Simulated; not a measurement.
Cs2SnI6 in space group Fm-3m (No. 225; Cs on 8c, Sn on 4a, I on 24e) at seven volumes, plane-wave PAW LDA, atoms relaxed in a fixed cubic cell at each. One row is withheld.

```csv
V (Å³/atom),P (GPa)
36.280,2.24
37.476,1.31
38.672,?
39.868,0.00
41.064,-0.44
42.260,-0.79
43.456,-1.05
```

### Question
Fit the shown pressures and predict the withheld one.

### Answer
P = (3/2)B₀(x^(7/2) − x^(5/2))[1 + (3/4)(B′ − 4)(x − 1)] with x = (V₀/V)^(2/3). Least squares on the six rows gives V₀ = 39.875 Å³/atom, B₀ = 16.9 GPa, B′ = 7.36. At V = 38.672, x = 1.0206 and P = 0.58 GPa. The run itself gave 0.56 GPa.

The cell was relaxed with LDA under the symmetry of its start; of distortions, only those at the zone centre were tested. Scalar-relativistic: spin–orbit coupling is off unless named, which matters more the heavier the elements.

Potentials: the later of the program's two PAW sets.
